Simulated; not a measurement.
CaScHO$_{2}$:
```cif
data_HCaO2Sc
_chemical_formula_sum 'Ca1 Sc1 O2 H1'
_space_group_name_H-M_alt 'P4/mmm'
_space_group_IT_number 123
_space_group_name_Hall '-P 4 2'
_cell_length_a 4.06925
_cell_length_b 4.06925
_cell_length_c 3.70917
_cell_angle_alpha 90.000
_cell_angle_beta 90.000
_cell_angle_gamma 90.000
loop_
_atom_site_label
_atom_site_type_symbol
_atom_site_symmetry_multiplicity
_atom_site_Wyckoff_symbol
_atom_site_fract_x
_atom_site_fract_y
_atom_site_fract_z
_atom_site_occupancy
Ca1 Ca 1 d 0.50000 0.50000 0.50000 1
Sc1 Sc 1 a 0.00000 0.00000 0.00000 1
O1 O 2 f 0.00000 0.50000 0.00000 1
H1 H 1 b 0.00000 0.00000 0.50000 1
```

Relaxed at zero pressure with r²SCAN (plane waves, PAW).

The volume is raised by 3 % and shape and atoms relax at that volume. What pressure results, and how do the axes share the change?

-3.2 GPa; a 0.7 %, b 0.7 %, c 1.5 %; the energy rises by 4 meV/atom.

The gap sampled on the k-mesh is 2.73 eV before. And after?

2.78 eV.

The new structure, with all atoms on sites fixed by symmetry:


Space group P4/mmm (No. 123); a = b = 4.099 Å, c = 3.765 Å, α = β = γ = 90.00°

```tsv
atom	site	symmetry	x	y	z
Ca	1d	4/mmm	0.5000	0.5000	0.5000
Sc	1a	4/mmm	0.0000	0.0000	0.0000
O	2f	mmm.	0.0000	0.5000	0.0000
H	1b	4/mmm	0.0000	0.0000	0.5000
```

The phase is kept; no other phase was compared at this pressure.

The start of the workflow was typed in or built on a structure type; neither database checked (COD, Materials Project) lists it. Its standing as an ambient phase is unchecked. Symmetry was held in the r²SCAN relaxation; whether a distortion lowers the energy is not shown. No spin polarisation was allowed.

Potentials: the earlier of the program's two PAW sets. The files were generated under PBE; for other functionals the program regenerates the frozen cores, and for LDA and PBEsol the local potential too.
